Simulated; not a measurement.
# YNb₆Sn₆, one structure, two calculations

Cell: a refined structure from the COD whose atoms were relaxed with PBE, the cell held.

Space group P6/mmm (No. 191); a = 5.7498, c = 9.5003 Å, γ = 120.00°.

```csv
site,Wyckoff,site symmetry,x,y,z
Y,1b,6/mmm,0.0000,0.0000,0.5000
Nb,6i,2mm,0.5000,0.0000,0.2508
Sn8,2e,6mm,0.0000,0.0000,0.1697
Sn10,2c,-6m2,0.6667,0.3333,0.0000
Sn12,2d,-6m2,0.6667,0.3333,0.5000
```

One atom of each set is listed.

First run. All values are calculated (DFT, PBE, plane waves and PAW, scalar-relativistic, 420 eV cutoff, Γ-centred 7×7×4 k-points, Fermi–Dirac smearing 0.05 eV), not measured.

| site | V_zz (10²¹ V/m²) | η |
| --- | --- | --- |
| Y | -2.66 | 0.00 |
| Nb | -11.26 | 0.85 |
| Sn8 | 16.65 | 0.00 |
| Sn10 | -26.0 | 0.00 |
| Sn12 | -20.7 | 0.00 |

Second run. The same atoms and settings, except that the cutoff is 350 eV.

(1) What does the second run give?

Answers

(1) 

| site | V_zz | η | change of V_zz |
| --- | --- | --- | --- |
| Y | -2.64 | 0.00 | +0.02 |
| Nb | -11.23 | 0.85 | +0.03 |
| Sn8 | 16.64 | 0.00 | -0.01 |
| Sn10 | -26.0 | 0.00 | +0.02 |
| Sn12 | -20.7 | 0.00 | +0.02 |

No V_zz moves by more than 0.03. Isomer shifts (Sn against SnO₂, from the density at the nucleus and a line fitted to measured compounds for each functional; the lines scatter by about 0.1 mm/s, so smaller changes between functionals mean little): Sn8 1.67 → 1.67 mm/s; Sn10 1.85 → 1.85 mm/s; Sn12 1.64 → 1.64 mm/s.

At this cell the principal stresses reach 5 GPa in size with PBE, which can matter for small gradients. The run finds no gap above 0.1 eV (a metal, or nearly one), so the gradients can move by 10 % or more with the k-mesh. Without spin–orbit coupling (the program notes it for Nb, Sn and Y) the gradients can shift by some per cent, and by up to a factor of two, as the program warns.

Run times: of two timed runs behind this (inputs of 13 atoms), the shorter took 57 s of wall time and the longer 2.2 min, on one thread of Arm Neoverse V1. Launch command: `dft run input.yaml --threads 1 --pin off --max-ram 3072MiB --backend cpu --events-out ev --progress --plain --runs-dir out`. The hosts were shared, and the program was a development build.
